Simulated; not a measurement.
NbC (rock salt, space group No. 225) under volume change, r²SCAN (plane waves, PAW), scaled uniformly.

```tsv
V (Å³/atom)	E − E(relaxed) (meV/atom)	P (GPa)
10.239	[?]	[?]
10.577	43.7	21.89
10.915	10.4	10.10
11.252	0.0	0.00
11.590	9.3	-8.65
11.927	[?]	[?]
12.265	76.2	-22.38
```

Q: Some entries are withheld; supply them.

A: 
- 10.239, E − E(relaxed) (meV/atom): 104.0
- 10.239, P (GPa): 35.68
- 11.927, E − E(relaxed) (meV/atom): 35.6
- 11.927, P (GPa): -16.05

Q: What does a third-order Birch–Murnaghan fit give for V₀, B₀ and B′?

A: V₀ = 11.25 Å³/atom, B₀ = 311 GPa, B′ = 4.2.

Space group Fm-3m (rock salt). The r²SCAN relaxation kept the symmetry of its start; of distortions, only those at the zone centre were tested. No spin polarisation was allowed.

Potentials: the later of the program's two PAW sets.
